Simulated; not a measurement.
## Relaxing a structure of Ti₃AlC

The start is a generated trial cell of Ti3AlC in the AFLOW prototype ABC3_hR10_161_a_a_b (as in LiNbO3). The structure is fully relaxed (lattice and positions, P = 0) with PBEsol (plane waves to 420 eV, PAW, scalar-relativistic). The first steps use a coarse 5×5×5 k-mesh.

Starting cell:
```
CELL_PARAMETERS angstrom
      2.87556     1.66020     5.06273
     -2.87556     1.66020     5.06273
      0.00000    -3.32041     5.06273
ATOMIC_POSITIONS crystal
  Al 0.28750 0.28750 0.28750
  Al 0.78750 0.78750 0.78750
  C  0.01280 0.01280 0.01280
  C  0.51280 0.51280 0.51280
  Ti 0.74643 0.14093 0.36263
  Ti 0.36263 0.74643 0.14093
  Ti 0.14093 0.36263 0.74643
  Ti 0.86263 0.64093 0.24643
  Ti 0.24643 0.86263 0.64093
  Ti 0.64093 0.24643 0.86263
```

```yaml
initial_pressure: "+3 GPa (positive: the cell is compressed)"
energy_released: 0.64 eV/atom
Shortest distances (start → end): "The closest pairs of elements (up to four, under 3.6 Å), start → end: C–Ti 2.09 → 2.07 Å; Al–Ti 2.31 → 2.93 Å; Ti–Ti 3.05 → 2.93 Å; Al–C 3.42 → 3.59 Å"
optimiser_moves: 7
```

The end point of the relaxation:

Space group Pm-3m (No. 221); a = b = c = 4.141 Å, α = β = γ = 90.00°

```
atom  site  symmetry       x       y       z
----  ----  --------  ------  ------  ------
Al      1b      m-3m  0.5000  0.5000  0.5000
C       1a      m-3m  0.0000  0.0000  0.0000
Ti      3d    4/mm.m  0.0000  0.0000  0.5000
```

Final values are on a 11×11×11 k-mesh of the relaxed cell. No spin polarisation in the result. The relaxed primitive cell holds an odd number of electrons. A magnetic state may lie lower.

The run could not lose the symmetry of its start; a randomly shaken copy of 10 atoms returns to this structure.

The first start was generated by placing the elements on the sites of a structure type. Materials Project lists a structure of Ti3AlC in the same space group, Pm-3m (No. 221); the sites were not compared with it, nor with measured phases.
